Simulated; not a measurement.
In$_{2}$Te$_{3}$ in space group R-3m (No. 166; In on 6c, Te on 3a, Te on 6c), the unnamed program at the PBE level (PAW), all energies at zero smearing, with the estimated change up to a 700 eV cutoff added, with one set of potentials and settings (totals compare only within such a set). Cell of 5 atoms (2 In, 3 Te): -32136.808 eV.

```
element              reference phase  E (eV/atom)
-------  ---------------------------  -----------
In       I4/mmm, 1 atoms in the cell   -5597.8481
Te       P3_221, 3 atoms in the cell   -6979.9590
```

Formation energy per atom, worked out: (-32136.808 − 2×(-5597.8481) − 3×(-6979.9590))/5 = -0.247 eV/atom (-24 kJ per mol of atoms), at 0 K, without zero-point energy or fitted corrections.

The cell is a constructed one: a structure type filled with these elements; the Crystallography Open Database copy checked does not list it. COD files the formula under space group No. 216, so this cell is another polymorph or a model. Whether it is the stable phase at ambient conditions was not checked. The PBE relaxation kept the symmetry of its start; whether a distortion lowers the energy is not shown. The volume moved by 17 % from the start of the relaxation. The references are the lowest solids computed at this level, not always the standard phases. Spin–orbit coupling is left out wherever it is not named.

Potentials: the later of the program's two PAW sets.
